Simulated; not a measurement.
NbAs4Si2 as a free-standing sheet: computed properties

NbAs₄Si₂:
```
CELL_PARAMETERS angstrom
      3.68192     0.00000     0.00000
     -1.84096     3.18864     0.00000
      0.00000     0.00000    46.00000
ATOMIC_POSITIONS crystal
  As 0.33333 0.66667 0.39177
  Si 0.66667 0.33333 0.41537
  As 0.66667 0.33333 0.46639
  Nb 0.00000 0.00000 0.50000
  As 0.66667 0.33333 0.53361
  Si 0.66667 0.33333 0.58463
  As 0.33333 0.66667 0.60823
```
The layer is periodic in x and y and isolated along z.

Method: PBE (plane waves, PAW). Lattice and atoms are relaxed at this level; other levels are named.

**Structure**

```json
{
 "In-plane lattice": "a = 3.682 Å",
 "distance_between_the_outermost_nuclei": "9.96 Å"
}
```

**Electronic structure**

```json
{
 "electronic_character": "metallic",
 "work_function": "4.95 eV",
 "Gap with spin–orbit coupling": "none"
}
```

Space group P-6m2 (MA2Z4 (prismatic core, outer Z over the empty site)-type). The layer was typed in or built on a layer type; whether it exists free-standing was not checked. The cell was relaxed with PBE under the symmetry of its start; whether a distortion lowers the energy is not shown. The workflow began spin-polarised and lost its moments. The cell computed holds one Nb atom, so no antiferromagnetic order was within reach. Scalar-relativistic: spin–orbit coupling is off unless named, which matters more the heavier the elements.

Potentials: the later of the program's two PAW sets.
